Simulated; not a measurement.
The relaxed structure here is a generated cell of TiOs: the first start was made by placing the elements on the sites of a structure type, and the end was not matched to a known phase here, so it may be hypothetical.

The end point of a relaxation of TiOs. These are PBE (plane waves to 420 eV, PAW, scalar-relativistic) values and carry that method's errors.

```xyz
12
Lattice="2.8457 0.0000 0.0000 -1.4229 2.4645 0.0000 0.0000 0.0000 27.0527" Properties=species:S:1:pos:R:3 pbc="T T T"
Ti     0.0000     0.0000     0.4819
Ti     0.0000     0.0000    14.0083
Ti     0.0000     1.6430     4.9843
Ti     1.4229     0.8215    18.5106
Ti     0.0000     1.6430    23.0200
Ti     1.4229     0.8215     9.4937
Os     0.0000     0.0000     2.9208
Os     0.0000     0.0000    16.4471
Os     0.0000     1.6430     7.4178
Os     1.4229     0.8215    20.9442
Os     0.0000     1.6430    25.4605
Os     1.4229     0.8215    11.9341
```

Q: Find the space group and the Wyckoff positions (tolerance 0.01 Å).

A: Space group P6₃mc (No. 186); a = 2.8457 Å, b = 2.8457 Å, c = 27.0527 Å, α = 90.00°, β = 90.00°, γ = 120.00°

```csv
atom,site,symmetry,x,y,z
Ti,2a,3m.,0.0000,0.0000,0.0178
Ti,2b,3m.,0.3333,0.6667,0.1842
Ti,2b,3m.,0.6667,0.3333,0.3509
Os,2a,3m.,0.0000,0.0000,0.1080
Os,2b,3m.,0.3333,0.6667,0.2742
Os,2b,3m.,0.6667,0.3333,0.4411
```

Q: Give the shortest distances between elements (the closest pairs, up to four, under 3.6 Å).

A: Os–Ti 2.43 Å; Ti–Ti 2.85 Å; Os–Os 2.85 Å.

The volume per atom comes out as 15.81 Å³, the band gap is no gap (metallic) and the density of states at the Fermi level comes out as about 1.0 states/eV/atom (0.05 eV Fermi–Dirac broadening, 15×15×2 k-mesh).

The calculation was run without spin polarisation, so magnetic order was not tested.

The run could not lose the symmetry of its start: the end is stationary, and may be a saddle point rather than a minimum.
